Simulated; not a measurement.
Input file for the program:

Input:
```yaml
crystal:
  lattice:
    - [-2.0916359914, 2.0916359914, 4.9512262098]
    - [2.0916359914, -2.0916359914, 4.9512262098]
    - [2.0916359914, 2.0916359914, -4.9512262098]
  atoms:
    - { symbol: La, position: [0.0, 0.0, 0.0] }
    - { symbol: Ni, position: [0.25, 0.75, 0.5] }
    - { symbol: Ni, position: [0.75, 0.25, 0.5] }
    - { symbol: Ge, position: [0.6363256911, 0.6363256911, 0.0] }
    - { symbol: Ge, position: [0.3636743089, 0.3636743089, 0.0] }
kpoints:
  mp_grid: { grid: [14, 14, 14] }
  band_path:
    path:
      - [[0.0, 0.0, 0.0], [0.0, 0.0, 0.5], [0.25, 0.25, 0.25], [0.0, 0.5, 0.0], [0.0, 0.0, 0.0], [0.5, 0.5, -0.5], [0.2946155945, 0.7053844055, -0.2946155945]]  # Γ-X-P-N-Γ-M-S
      - [[-0.2946155945, 0.2946155945, 0.2946155945], [0.0, 0.0, 0.0]]  # S_0-Γ
      - [[0.0, 0.0, 0.5], [-0.0892311889, 0.0892311889, 0.5]]  # X-R
      - [[0.5, 0.5, -0.0892311889], [0.5, 0.5, -0.5]]  # G-M
    npoints: 12
hamiltonian:
  xc: r2scan
  pseudopotentials: { kind: paw }
scf:
  n_extra_bands: 10
  convergence: { dr2_threshold: 0.0000000001 }
  occupations: { method: gaussian, width: 0.05 }
checkpoint: { write: metal.run }
output:
  forces: true
  stress: true
  eigenvalues: true
  cutoff_correction: 700 eV
  dos:
    e_range: [-15.0, 12.0]
    de: 0.05
    nscf_kmesh: { grid: [21, 21, 21] }
    projected: { site_lists: { cell: [Ge, La, Ni] } }
```

Output (shortened):

```
La: projections on atomic orbitals take those of the free atom [Kr 4d10] 4f0 5s2 5p6 5d1 6s2, of charge +0.00 (hamiltonian.pseudopotentials.projection_atoms) …
Pseudopotential: La, paw, valence charge 11
Pseudopotential: Ni, paw, valence charge 18
Pseudopotential: Ge, paw, valence charge 14
Functional definition: r2SCAN
Crystal: 5 atoms, lattice volume = 86.645 Å³
Basis set: ecut = 500 eV, 2211 PW (Γ), exchange–correlation on 180×180×180 points (64 copies of the dense FFT grid, shifted against one another)
Bands: 48, of which v1, the nominal top of the filled ones, is band 38 counted from 1 (37 counted from 0)
Symmetry: 16 space group operations
Space group: I4/mmm (ITA 139), of the structure as read, at distance tolerance 4.4e-5 Å
k-points: 244 of 2744
SCF iter   1: F=—  HF=-26564.503707 eV  |F-HF|=—  |Δ(HF+E_count)|=         —  Δρ=3.57e-2  dr2=1.13e0  dr2_τ=1.07e-1  ethr=1.77e-3  ⟨swp⟩=5.6  Hψ=40260  notcnv=0  defer=112
preconditioner: auto → Kerker (q_TF=auto, 2.663 Å⁻¹)
SCF iter   2: F=—  HF=-26564.717273 eV  |F-HF|=—  |Δ(HF+E_count)|=   2.14e-1  Δρ=4.55e-2  dr2=1.14e0  dr2_τ=8.19e-3  ethr=1.51e-3  ⟨swp⟩=2.8  Hψ=19349  notcnv=0  defer=825
SCF iter   3: F=—  HF=-26564.591037 eV  |F-HF|=—  |Δ(HF+E_count)|=   1.26e-1  Δρ=5.11e-3  dr2=6.04e-2  dr2_τ=2.20e-4  ethr=1.51e-3  ⟨swp⟩=2.1  Hψ=15302  notcnv=0  defer=825
SCF iter   4: F=—  HF=-26564.575456 eV  |F-HF|=—  |Δ(HF+E_count)|=   1.56e-2  Δρ=7.93e-3  dr2=3.50e-2  dr2_τ=3.53e-4  ethr=8.05e-5  ⟨swp⟩=2.9  Hψ=21542  notcnv=0  defer=775
SCF iter   5: F=—  HF=-26564.574558 eV  |F-HF|=—  |Δ(HF+E_count)|=   8.98e-4  Δρ=1.87e-3  dr2=3.27e-3  dr2_τ=1.61e-5  ethr=4.67e-5  ⟨swp⟩=2.0  Hψ=17061  notcnv=0  defer=775
SCF iter   6: F=—  HF=-26564.574195 eV  |F-HF|=—  |Δ(HF+E_count)|=   3.63e-4  Δρ=1.74e-3  dr2=2.20e-3  dr2_τ=8.49e-6  ethr=4.36e-6  ⟨swp⟩=2.0  Hψ=20290  notcnv=0  defer=775
SCF iter   7: F=—  HF=-26564.574121 eV  |F-HF|=—  |Δ(HF+E_count)|=   7.43e-5  Δρ=6.99e-4  dr2=3.59e-4  dr2_τ=1.77e-6  ethr=2.93e-6  ⟨swp⟩=1.2  Hψ=10992  notcnv=0  defer=775
SCF iter   8: F=—  HF=-26564.574101 eV  |F-HF|=—  |Δ(HF+E_count)|=   1.94e-5  Δρ=6.45e-5  dr2=4.13e-6  dr2_τ=3.18e-8  ethr=4.79e-7  ⟨swp⟩=2.0  Hψ=13257  notcnv=0  defer=775
SCF iter  13: F=-26564.574147 eV  HF=-26564.574147 eV  |F-HF|=0.00e0  |Δ(HF+E_count)|=  5.09e-11  Δρ=1.32e-7  dr2=1.49e-11  dr2_τ=1.05e-13  ethr=1.00e-12  ⟨swp⟩=9.4  Hψ=55006  notcnv=0
SCF 1 converged in 13 iterations: F = -26564.574147 eV  dr2 = 1.49e-11
NSCF: frozen V_eff on 112 k-points
NSCF: frozen V_eff on 726 k-points
SCF converged after 13 iterations
Free energy (F): -26564.574147 eV
Harris-Foulkes:  -26564.574147 eV  (|F-HF|=0.00e0)
Internal energy: -26564.569571 eV  (E = F + TS)
E sigma→0 (E₀):  -26564.571859 eV
Entropy (-TS):   -0.004576 eV (-0.915 meV/atom)
Estimated correction to a cutoff of 700 eV: -0.009182 eV
Fermi energy:    13.945090 eV
--- Per-component energies (eV) ---
  E_band       = -924.808924
  E_kinetic    = 985.768750
  E_local      = -14169.920586  (includes V_loc(G=0)·N_el)
  E_nonlocal   = 2221.969852
  E_hartree    = 6193.877446
  E_xc         = -430.031646
  E_vxc        = -533.324682  (∫ρ·V_xc dr)
  E_paw        = -12802.294549  (= ΣΔE_a)
  E_vpaw       = -1850.475564  (= ΣTr[D̂ρ^β])
  E_aug_tail   = 0.000489  (compensation charges beyond the density's cutoff)
  E_vtau       = 33.417580  (kinetic-family band-sum trace: ∫τ·v_τ [+ j·A + Jᵃ·Aᵃ] dr)
  E_ewald      = -8561.236170
  E_core_change = -2.703156  (= ΣΔE_core)
  E_smearing   = -0.004576  (= −TS)
  E_closure    = 0.000000  (closes the sum)
  Σ components = -26564.574147   (vs F -26564.574147, Δ=0.00e0)
  [band-id]    e_kinetic+e_local+e_nonlocal+2·e_hartree+e_vxc+e_vpaw+e_augmentation_tail+e_vtau = -924.809269   (vs E_band -924.808924, Δ=-3.45e-4)
--- Forces (eV/Å), atoms counted from 1 ---
  atom   1  La     0.00000000     0.00000000     0.00000000
  atom   2  Ni     0.00000000     0.00000000     0.00000000
  atom   3  Ni     0.00000000     0.00000000     0.00000000
  atom   4  Ge     0.00000000     0.00000000     0.00002114
  atom   5  Ge     0.00000000     0.00000000    -0.00002114
  max |Σ_I F_I| component: 4.16e-17 eV/Å
--- Stress (GPa, compression-positive) ---
       -0.000158       0.000000       0.000000
        0.000000      -0.000158       0.000000
        0.000000       0.000000       0.000457
  P = ⅓ Tr σ = 0.0000 GPa (0.000 kbar)
--- Band table (eV; the first three rows and the last of 244) ---
  k-point 0: bands = ["-92.6889", "-92.6869", "-51.6343", "-51.6313", "-51.6252", "-51.6252", "-51.6094", "-51.6094", "-19.4516", "-10.7992", "-10.7517", "-10.7517", "-10.7141", "-10.7141", "-10.6927", "-10.6915", "-10.6898", "-10.6785", "-10.6623", …
  k-point 1: bands = ["-92.6889", "-92.6869", "-51.6342", "-51.6314", "-51.6253", "-51.6244", "-51.6102", "-51.6093", "-19.4494", "-10.7993", "-10.7522", "-10.7519", "-10.7144", "-10.7139", "-10.6924", "-10.6910", "-10.6894", "-10.6785", "-10.6626", …
  k-point 2: bands = ["-92.6887", "-92.6870", "-51.6340", "-51.6316", "-51.6255", "-51.6220", "-51.6127", "-51.6091", "-19.4432", "-10.7995", "-10.7536", "-10.7524", "-10.7152", "-10.7131", "-10.6918", "-10.6898", "-10.6885", "-10.6783", "-10.6635", …
  k-point 243: bands = ["-92.6889", "-92.6868", "-51.6343", "-51.6313", "-51.6252", "-51.6252", "-51.6093", "-51.6093", "-19.4495", "-10.8040", "-10.7601", "-10.7601", "-10.7052", "-10.7052", "-10.6977", "-10.6865", "-10.6829", "-10.6726", "-10.6682", …
```

Cost: around 10 core-minutes (rough) on shared cores.

The workflow started from a Materials Project entry (that database holds measured and hypothetical structures alike); the Crystallography Open Database copy checked does not list it. Its standing as an ambient phase is unchecked. The cell was relaxed with r²SCAN under the symmetry of its start; its stability against distortions is not shown here. No spin polarisation was allowed. Spin–orbit coupling is left out wherever it is not named.

Potentials: the later of the program's two PAW sets.

The program is a plane-wave DFT code.
